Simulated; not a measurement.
Problem. Band gap from PBE minus that from r²SCAN (eV), each on its own relaxed cell (plane waves, PAW; no spin–orbit coupling, no Hubbard U), over 30 phases of the class «transition-metal oxides»: what sign and size do you expect?

Solution. Mean -0.58 eV, median -0.55 eV, mean absolute 0.58 eV; eight in ten lie between -0.96 and -0.29 eV, and 0 % are above zero.

Some cases that may be named, with their rank among the 30 from the lowest: NiO, nearly rock salt -1.43 eV (rank 1); CoLi5Nb5O18Ti, P3 (Pearson symbol hP30) -0.98 eV (rank 2); HfO2, fluorite -0.56 eV (rank 15); BaZrO3, cubic perovskite -0.55 eV (rank 16); BaTiO3, cubic perovskite -0.39 eV (rank 25); TiO2, rutile -0.36 eV (rank 26).

The phases are those computed here (of each formula those with measured values and the lowest at some level), not a balanced benchmark, and neither functional is the truth. Pairs that end in unlike spin orders or unlike minima (c/a over 6 % apart, 30 % for weakly bound crystals), magnets with 4f shells, solids of gases and phases set aside for tests are left out.

14 of the phases carry moments, in the orders computed and without U. 3 are weakly bound layers, chains or molecules.

Spin orders computed, not proven ground states: NiO, nearly rock salt with PBE antiferromagnetic; NiO, nearly rock salt with r²SCAN antiferromagnetic; CoLi5Nb5O18Ti, P3 (Pearson symbol hP30) with PBE ferromagnetic; CoLi5Nb5O18Ti, P3 (Pearson symbol hP30) with r²SCAN ferromagnetic. Typed or built starts, not in the databases checked: CoLi5Nb5O18Ti, P3 (Pearson symbol hP30). Not the usual ambient phase: HfO2, fluorite; BaTiO3, cubic perovskite. Unstable at this level: HfO2, fluorite with PBE; BaZrO3, cubic perovskite with PBE; BaTiO3, cubic perovskite with PBE; TiO2, rutile with PBE. All cells were relaxed under the symmetry of their starts (and spin orders); stability against distortions was not tested throughout. Cells of antiferromagnets are given as chemical subcells. Named crystals with no word on spin ran without spin polarisation. No Hubbard U is applied. Scalar-relativistic: spin–orbit coupling is off unless named, which matters more the heavier the elements.

Potentials: the later of the program's two PAW sets.

The program is a plane-wave DFT code.
